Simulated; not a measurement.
The relaxed structure here is a generated cell of CdTe: the first start was made by placing the elements on the sites of a structure type, and the end was not matched to a known phase here, so it may be hypothetical. Known forms of CdTe include space group No. 216.

One stationary structure of CdTe. Method: r2SCAN (plane waves to 500 eV, PAW, scalar-relativistic).

```
CELL_PARAMETERS angstrom
      4.37667     0.00000     0.00000
      0.00000     4.37667     0.00000
      0.00000     0.00000     7.36282
ATOMIC_POSITIONS crystal
  Te 0.00000 0.50000 0.00000
  Te 0.50000 0.00000 0.50000
  Cd 0.00000 0.00000 0.25000
  Cd 0.00000 0.00000 0.75000
```

**Question.** Find the space group and the Wyckoff positions (tolerance 0.01 Å).

**Answer.** Space group P4₂/mmc (No. 131); a = b = 4.3767 Å, c = 7.3628 Å, α = β = γ = 90.00°

```csv
atom,site,symmetry,x,y,z
Te,2c,mmm.,0.0000,0.5000,0.0000
Cd,2e,-4m2,0.0000,0.0000,0.2500
```

**Question.** Give the shortest distances between elements (the closest pairs, up to four, under 3.6 Å).

**Answer.** Cd–Te 2.86 Å.

```yaml
volume_per_atom: 35.26 Å³
band_gap: no gap (metallic)
Density of states at the Fermi level: about 0.31 states/eV/atom (0.05 eV Fermi–Dirac broadening, 11×11×7 k-mesh)
```

No spin polarisation in the result.

The run could not lose the symmetry of its start: the end is stationary, and may be a saddle point rather than a minimum.

All atoms sit on sites fixed by symmetry, so only the cell could relax.
